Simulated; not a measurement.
Input file for the program:

Input:
```yaml
crystal:
  lattice:
    - [2.9407424447, 0.0, 0.0]
    - [-1.4703712223, 2.5467576631, 0.0]
    - [0.0, 0.0, 42.0]
  periodic: [true, true, false]
  atoms:
    - { symbol: H, position: [0.3333333333, 0.6666666667, 0.4080434615] }
    - { symbol: O, position: [0.3333333333, 0.6666666667, 0.4313501682] }
    - { symbol: Mo, position: [0.6666666667, 0.3333333333, 0.4654949809] }
    - { symbol: N, position: [0.0, 0.0, 0.5] }
    - { symbol: Mo, position: [0.3333333333, 0.6666666667, 0.5345050191] }
    - { symbol: O, position: [0.6666666667, 0.3333333333, 0.5686498318] }
    - { symbol: H, position: [0.6666666667, 0.3333333333, 0.5919565385] }
kpoints:
  mp_grid: { grid: [24, 24, 1] }
basis: { xc_grid: 2 }
hamiltonian:
  xc: pbe
  pseudopotentials: { kind: paw }
scf:
  occupations: { method: gaussian, width: 0.05 }
relax:
  f_tol: 0.005
  max_steps: 150
output:
  eigenvalues: true
  stress: true
  write_potential: true
  volumetric_format: []
```

Output (shortened):

```
WARN output.stress: scf.convergence.dr2_threshold = 2.5e-8 eV (the default of a walk held to its f_tol) is looser than the 7e-10 eV advised for a printed …
Relaxation: its limit of steps is 150 (relax.max_steps)
Pseudopotentials: kind: paw
Pseudopotential: H, paw, valence charge 1
Pseudopotential: O, paw, valence charge 6
Pseudopotential: Mo, paw, valence charge 14
Pseudopotential: N, paw, valence charge 5
Functional definition: PBE
Crystal: 7 atoms, lattice volume = 314.553 Å³
Basis set: ecut = 420 eV, 6045 PW (Γ), exchange–correlation on 40×40×576 points (8 copies of the dense FFT grid, shifted against one another)
Bands: 31, of which v1, the nominal top of the filled ones, is band 24 counted from 1 (23 counted from 0)
Symmetry: 12 space group operations
Space group: P-3m1 (ITA 164), of the structure as read, at distance tolerance 6.8e-5 Å
k-points: 61 of 576
Initial wavefunctions: pseudopotential atomic-orbital guess
Eigensolver: davidson
Functional: x = pbe(κ = 0.804, μ = 0.2195149727645171), c = pbe(β = 0.06672455060314922)
all-band conjugate gradients solve this SCF's bands
SCF 1 converged in 10 iterations: F = -11461.793395 eV  dr2 = 2.97e-10
relax step   1: F+E_penalty+E_count = -11461.79339547 eV  Δ(F+E_penalty+E_count) = +0.000e0 eV  max|allowed force component| = 4.370e-1 eV/Å  Δτ_max = 0.0000 Å  (10 SCF iters, dr2 threshold 6.25e-7 eV, accepted)
density extrapolation: transplant  |δρ|_rms = 3.622e-2 e/Å³  SAD shift = 7.866e-2 e/Å³
Crystal: 7 atoms, lattice volume = 314.553 Å³
Initial density: handed on by an earlier stage of this run
Initial wavefunctions: those handed on with the density
SCF 2 converged in 7 iterations: F = -11461.840613 eV  dr2 = 7.07e-6
relax step   2: F+E_penalty+E_count = -11461.84061306 eV  Δ(F+E_penalty+E_count) = -4.722e-2 eV  max|allowed force component| = 1.622e-1 eV/Å  Δτ_max = 0.1024 Å  (7 SCF iters, dr2 threshold 1.19e-5 eV, accepted)
density extrapolation: transplant  |δρ|_rms = 3.606e-2 e/Å³  SAD shift = 1.677e-2 e/Å³
Crystal: 7 atoms, lattice volume = 314.553 Å³
SCF 3 converged in 7 iterations: F = -11461.844892 eV  dr2 = 2.37e-7
relax step   3: F+E_penalty+E_count = -11461.84489223 eV  Δ(F+E_penalty+E_count) = -4.279e-3 eV  max|allowed force component| = 4.210e-2 eV/Å  Δτ_max = 0.0211 Å  (7 SCF iters, dr2 threshold 1.64e-6 eV, accepted)
density extrapolation: transplant  |δρ|_rms = 3.609e-2 e/Å³  SAD shift = 7.585e-4 e/Å³
Crystal: 7 atoms, lattice volume = 314.553 Å³
SCF 4 converged in 5 iterations: F = -11461.844940 eV  dr2 = 1.19e-7
relax step   4: F+E_penalty+E_count = -11461.84494032 eV  Δ(F+E_penalty+E_count) = -4.810e-5 eV  max|allowed force component| = 1.664e-2 eV/Å  Δτ_max = 0.0009 Å  (5 SCF iters, dr2 threshold 1.19e-7 eV, accepted)
density extrapolation: transplant  |δρ|_rms = 3.609e-2 e/Å³  SAD shift = 2.433e-4 e/Å³
Crystal: 7 atoms, lattice volume = 314.553 Å³
SCF 5 converged in 5 iterations: F = -11461.844946 eV  dr2 = 2.40e-8
relax step   5: F+E_penalty+E_count = -11461.84494649 eV  Δ(F+E_penalty+E_count) = -6.164e-6 eV  max|allowed force component| = 3.898e-4 eV/Å  Δτ_max = 0.0004 Å  (5 SCF iters, accepted)
WARN: The output density's exchange-correlation potential varies sharply where the density is thin …
SCF converged after 5 iterations
Stability not checked: this state was not tested for a lower state beside it, because too few of the mixer's solves of this state at the end of the SCF gave a …
Free energy (F): -11461.844946 eV
Harris-Foulkes:  -11461.844946 eV  (|F-HF|=4.61e-9)
Internal energy: -11461.841485 eV  (E = F + TS)
E sigma→0 (E₀):  -11461.843216 eV
Entropy (-TS):   -0.003462 eV (-0.495 meV/atom)
Fermi energy:    -2.199952 eV
--- Per-component energies (eV) ---
  E_band       = -1041.989767
  E_kinetic    = 1388.543715
  E_local      = -221710.437548  (includes V_loc(G=0)·N_el)
  E_nonlocal   = 431.622113
  E_hartree    = 109984.601697
  E_xc         = -589.042160
  E_vxc        = -741.338816  (∫ρ·V_xc dr)
  E_paw        = -6847.307296  (= ΣΔE_a)
  E_vpaw       = -379.646782  (= ΣTr[D̂ρ^β])
  E_aug_tail   = 0.002719  (compensation charges beyond the density's cutoff)
  E_ewald      = 105880.175275
  E_smearing   = -0.003462  (= −TS)
  E_closure    =  0.000000  (closes the sum)
  Σ components = -11461.844946   (vs F -11461.844946, Δ=0.00e0)
--- Forces (eV/Å), atoms counted from 1 ---
  atom   1  H      0.00000000     0.00000000     0.00038984
  atom   2  O      0.00000000     0.00000000    -0.00022948
  atom   3  Mo     0.00000000     0.00000000    -0.00011901
  atom   4  N      0.00000000     0.00000000     0.00000000
  atom   5  Mo     0.00000000     0.00000000     0.00011901
  atom   6  O      0.00000000     0.00000000     0.00022948
  atom   7  H      0.00000000     0.00000000    -0.00038984
  max |Σ_I F_I| component: 3.74e-17 eV/Å
--- 2D stress c σ (N/m, compression-positive) ---
      -11.234123       0.000000       0.000000
        0.000000     -11.234123       0.000000
        0.000000       0.000000       0.000000
  P = ½ c Tr σ = -11.2341 N/m
  The stress holds the Pulay correction. Without it, at fixed plane waves: P = -11.8058 N/m
  The stress includes an estimate of the error left by incomplete SCF convergence (largest component -0.0020 N/m; it does not cover the PAW one-centre terms).
--- Band table (eV; the first three rows and the last of 61) ---
  k-point 0: bands = ["-64.3433", "-64.3231", "-38.6891", "-38.4595", "-38.0119", "-38.0119", "-38.0007", "-38.0007", "-24.4222", "-24.3950", "-18.5444", "-12.8791", "-12.4637", "-8.7135", "-8.0889", "-8.0889", "-7.5914", "-7.5914", "-5.8227", "-5.8227", …
  k-point 1: bands = ["-64.3416", "-64.3215", "-38.6855", "-38.4578", "-38.0257", "-38.0154", "-38.0144", "-38.0033", "-24.4137", "-24.3876", "-18.5312", "-12.8583", "-12.4655", "-8.7503", "-8.0998", "-8.0790", "-7.5945", "-7.5924", "-5.9759", "-5.8617", …
  k-point 2: bands = ["-64.3365", "-64.3169", "-38.6748", "-38.4530", "-38.0658", "-38.0540", "-38.0254", "-38.0109", "-24.3889", "-24.3659", "-18.4923", "-12.7996", "-12.4693", "-8.8510", "-8.1313", "-8.0526", "-7.6084", "-7.5972", "-6.3317", "-5.9650", …
  k-point 60: bands = ["-64.2220", "-64.2220", "-38.5705", "-38.5618", "-38.5618", "-38.5041", "-38.3735", "-38.3735", "-23.9062", "-23.9062", "-17.6391", "-12.2024", "-12.2024", "-9.5051", "-9.3813", "-9.2686", "-9.2686", "-8.3046", "-8.1988", "-8.1988", …
  ° read free of the cell's end (the report's vacuum.weakly_bound_levels)
  band table: 31 of 31 bands, residual norms ≤ 1.0e-3 eV
--- Relaxed structure (5 steps of the walk, 5 accepted, 0 SCFs on fresh bases) ---
  F+E_penalty+E_count = -11461.84494649 eV   max|allowed force component| = 3.898e-4 eV/Å
  cell:  # Å, volume = 314.5531 Å³
    - [2.9407424447015273, -2.8867499121237588e-11, 0.0]
    - [-1.4703712223257637, 2.5467576631131115, 0.0]
    - [0.0, 0.0, 42.0]
  atoms:
    - { symbol: H, position: [0.33333333333333337, 0.6666666666666667, 0.4099654512408388] }
    - { symbol: O, position: [0.33333333333333337, 0.6666666666666667, 0.43330280107566044] }
    - { symbol: Mo, position: [0.6666666666666667, 0.33333333333333337, 0.4666013551393135] }
    - { symbol: N, position: [0.0, 0.0, 0.5] }
    - { symbol: Mo, position: [0.33333333333333337, 0.6666666666666667, 0.5333986448606866] }
    - { symbol: O, position: [0.6666666666666667, 0.33333333333333337, 0.5666971989243396] }
    - { symbol: H, position: [0.6666666666666667, 0.33333333333333337, 0.5900345487591612] }
```

Cost: around 4 core-minutes (rough) on shared cores.

This run is a variant of the relaxed cell: strain +4 % along x, +4 % along y, atoms relaxed.

The layer was typed in or built on a layer type; whether it exists free-standing was not checked. The strained cell keeps its size and symmetry.

Potentials: the later of the program's two PAW sets.

The program is a plane-wave DFT code.
